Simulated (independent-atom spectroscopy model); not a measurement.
**Simulated characterisation of MgH₂Se₂O₈**

Density 3.038 g/cm³ (from a DFT-relaxed cell); formula mass 312 g/mol; mass fractions Mg 7.8 %, H 0.6 %, Se 50.6 %, O 41.0 %.

**Neutron scattering length density.** Computed from tabulated neutron scattering lengths and cross sections; absorption goes as the wavelength, and magnetic scattering is left out.

Wavelength 6 Å, hydrogen as the natural mixture.

| Property | Result |
| --- | --- |
| Scattering length density | 3.53 × 10⁻⁶ Å⁻² |
| Critical q | 0.0133 Å⁻¹ |
| Absorption coefficient | 0.472 cm⁻¹ |
| Incoherent coefficient | 0.945 cm⁻¹ |
| N × coherent cross section (no crystal structure) | 0.334 cm⁻¹ |
| 1/e length, absorption and incoherent | 7.06 mm |
| X-ray scattering length density at Cu Kα (rₑNΣf₁, Henke) | 23.9 × 10⁻⁶ Å⁻² |

**Ion backscattering.** Calculated for a thin film: kinematic factor at the mean atomic weight, Rutherford cross section in the laboratory frame with L'Ecuyer screening, area = atoms × cross section. Energy loss, isotope splitting and nuclear resonances are left out, resolution is ideal, and atoms about as light as the ion give no peak.

Conditions: 2 MeV ⁴He ions, scattering angle 160°.

```
energy (keV)  assignment  relative intensity  kinematic factor  cross section (b/sr)
         742           O                19.8            0.3708                0.0780
        1049          Mg                 6.0            0.5247                 0.188
        1643          Se               100.0            0.8214                  1.58
```
